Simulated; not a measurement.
The relaxed structure here is a generated cell of CoO: the first start was made by a random draw of sites in a space group, and the end was not matched to a known phase here, so it may be hypothetical. Known forms of CoO include space group No. 225.

One stationary structure of CoO. The numbers are results of PBEsol (plane waves to 420 eV, PAW, scalar-relativistic), not measurements.

```xyz
2
Lattice="2.6893 0.0000 0.0000 0.0000 2.6893 0.0000 0.0000 0.0000 2.8193" Properties=species:S:1:pos:R:3 pbc="T T T"
Co     1.3447     1.3447     0.0000
O      0.0000     0.0000     0.0000
```

### Question
Determine the symmetry and give the standard cell with its independent sites.

### Answer
Space group P4/mmm (No. 123); a = 2.6893 Å, b = 2.6893 Å, c = 2.8193 Å, α = 90.00°, β = 90.00°, γ = 90.00°

```csv
atom,site,symmetry,x,y,z
Co,1c,4/mmm,0.5000,0.5000,0.0000
O,1a,4/mmm,0.0000,0.0000,0.0000
```

### Question
Give the shortest distances between elements (the closest pairs, up to four, under 3.6 Å).

### Answer
Co–O 1.90 Å; Co–Co 2.69 Å; O–O 2.69 Å.

```json
{
  "volume_per_atom": "10.20 Å³",
  "band_gap": "zero (metallic)",
  "Density of states at the Fermi level": "about 1.3 states/eV/atom (0.05 eV Fermi–Dirac broadening, 17×17×16 k-mesh)",
  "magnetic_moment": "net 1.07 μB/atom, ferromagnetic"
}
```

Spin state reached: ferromagnetic (net 1.07 μB/atom), from parallel starting moments; other spin orders were not run from this start. Real CoO is an antiferromagnetic insulator. No Hubbard U is applied. A magnetic insulating state can be missed without it.

The run could not lose the symmetry of its start, so the end can be a saddle point.
